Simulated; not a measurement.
With the unnamed program at the PBE level (PAW), YIn in the CsCl type structure (Pm-3m) relaxes to a = 3.768 Å. Against the elements it lies at -49 kJ/mol of atoms, with no fitted shifts.

Electronic character: metallic (no gap).

The workflow started from a Materials Project entry (that database holds measured and hypothetical structures alike); the Crystallography Open Database files this formula in space group No. 221, but the cells were not matched. Whether it is the stable phase at ambient conditions was not checked. The PBE relaxation kept the symmetry of its start; its stability against distortions is not shown here. No spin polarisation was allowed. The references are the lowest solids computed at this level, not always the standard phases. Spin–orbit coupling is left out wherever it is not named.

Potentials: the earlier of the program's two PAW sets.
